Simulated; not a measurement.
RbCl:
```
RbCl
1.0
    3.88706     0.00000     0.00000
    0.00000     3.88706     0.00000
    0.00000     0.00000     3.88706
Rb Cl
1 1
Cartesian
  0.00000   0.00000   0.00000
  1.94353   1.94353   1.94353
```

Relaxed with PBEsol. Special points in fractions of this cell's reciprocal vectors: Γ (0.000, 0.000, 0.000); X (0.000, 0.500, 0.000); M (0.500, 0.500, 0.000); R (0.500, 0.500, 0.500).

Q: List the band energies nearest the valence-band maximum at these points for PBEsol with spin–orbit coupling (plane waves, PAW).

A: In eV from the valence-band maximum; about four levels below and three above (degenerate sets whole), none deeper than 8.9 eV; points with the same levels are listed once.

```tsv
k	below	above
Γ	-0.04 -0.04 -0.04 -0.04	4.94 4.94 6.07 6.07 6.07 6.07
X	-0.27 -0.27 -0.19 -0.19	7.50 7.50 8.23 8.23
M	-0.87 -0.87 0.00 0.00	6.08 6.08 6.84 6.84
R	-1.31 -1.31 -1.31 -1.31	9.48 9.48 9.75 9.75 9.75 9.75
```

Space group Pm-3m (CsCl type). The first step of the workflow began from a Materials Project structure, measured or hypothetical; the Crystallography Open Database files this formula in space group No. 221, but the cells were not matched. It is not the phase usual at ambient conditions (space group No. 225). The cell was relaxed with PBEsol under the symmetry of its start; its stability against distortions is not shown here.

Potentials: the later of the program's two PAW sets.
